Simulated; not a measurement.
Relaxed candidate structures of CdS:

**A**
```
CELL_PARAMETERS angstrom
      0.00000     2.72675     2.72675
      2.72675     0.00000     2.72675
      2.72675     2.72675     0.00000
ATOMIC_POSITIONS crystal
  Cd 0.00000 0.00000 0.00000
  S  0.50000 0.50000 0.50000
```

**B**
```cif
data_Cd2S2
_chemical_formula_sum 'Cd2 S2'
_space_group_name_H-M_alt 'P 1'
_space_group_IT_number 1
_cell_length_a 4.08257
_cell_length_b 4.08257
_cell_length_c 6.38879
_cell_angle_alpha 90.000
_cell_angle_beta 90.000
_cell_angle_gamma 90.000
loop_
_space_group_symop_operation_xyz
  'x, y, z'
loop_
_atom_site_label
_atom_site_type_symbol
_atom_site_fract_x
_atom_site_fract_y
_atom_site_fract_z
_atom_site_occupancy
Cd1 Cd 0.50000 0.50000 0.20694 1
Cd2 Cd 0.50000 0.50000 0.79305 1
S1 S 0.00000 0.50000 0.50000 1
S2 S 0.50000 0.00000 0.50000 1
```

**C**
```
CELL_PARAMETERS angstrom
      3.84261     0.00000     0.00000
      0.00000     3.84261     0.00000
      0.00000     0.00000     7.01828
ATOMIC_POSITIONS crystal
  Cd 0.00000 0.50000 0.00000
  Cd 0.50000 0.00000 0.50000
  S  0.00000 0.00000 0.25000
  S  0.00000 0.00000 0.75000
```

**D**
```xyz
4
Lattice="4.1885 0.0000 0.0000 -2.0943 3.6273 0.0000 0.0000 0.0000 8.4048" Properties=species:S:1:pos:R:3 pbc="T T T"
Cd     2.0942     1.2091     3.8065
Cd     0.0000     2.4182     8.0089
S      0.0000     0.0000     4.1781
S      0.0000     0.0000     8.3805
```

**E**
```cif
data_Cd4S4
_chemical_formula_sum 'Cd4 S4'
_space_group_name_H-M_alt 'P 1'
_space_group_IT_number 1
_cell_length_a 4.15946
_cell_length_b 4.15946
_cell_length_c 13.55595
_cell_angle_alpha 90.000
_cell_angle_beta 90.000
_cell_angle_gamma 120.000
loop_
_space_group_symop_operation_xyz
  'x, y, z'
loop_
_atom_site_label
_atom_site_type_symbol
_atom_site_fract_x
_atom_site_fract_y
_atom_site_fract_z
_atom_site_occupancy
Cd1 Cd 0.00000 0.00000 0.99898 1
Cd2 Cd 0.00000 0.00000 0.49898 1
Cd3 Cd 0.66667 0.33333 0.74874 1
Cd4 Cd 0.33333 0.66667 0.24874 1
S1 S 0.00000 0.00000 0.81102 1
S2 S 0.00000 0.00000 0.31102 1
S3 S 0.66667 0.33333 0.56086 1
S4 S 0.33333 0.66667 0.06086 1
```

Problem. Put the candidates in order of energy per atom, lowest first, for r2SCAN (plane waves to 500 eV, PAW, scalar-relativistic).

Solution. E (reference), A (+79 meV/atom), D (+316 meV/atom), C (+0.34 eV/atom), B (+0.91 eV/atom)

Problem. Give each candidate's band gap.

Solution. No gap: B, C. A: 0.75 eV (no spin-orbit coupling); D: 1.42 eV (no spin-orbit coupling); E: 1.59 eV (no spin-orbit coupling).

The lowest structure calculated, P6₃mc, hP4, wurtzite type, is not among these; it lies under 0.01 eV/atom below the lowest of them. Probably no minimum, since a slightly shaken restart fell lower: P4₂/mmc, tP4 (by 0.26 eV/atom, to Fm-3m).  2 generated cells of layers, chains or molecules, poorly bound without dispersion, are left out. Each run could gain symmetry but not lose that of its start, so entries can be saddle points. From databases, or of a type measured for this composition: Fm-3m, cF8, rock salt type; P6₃mc, hP4, wurtzite type (not D, a generated cell of layers with the same space group and atom count); the others are generated cells (placed on structure types, drawn at random, substituted or restacked) that were not matched to a known phase here. Energies are at zero temperature and pressure, without zero-point motion. The runs use different k-meshes, so differences are rounded accordingly. No spin polarisation in the result. Without a van der Waals term the distances between weakly bound units are poorly fixed.
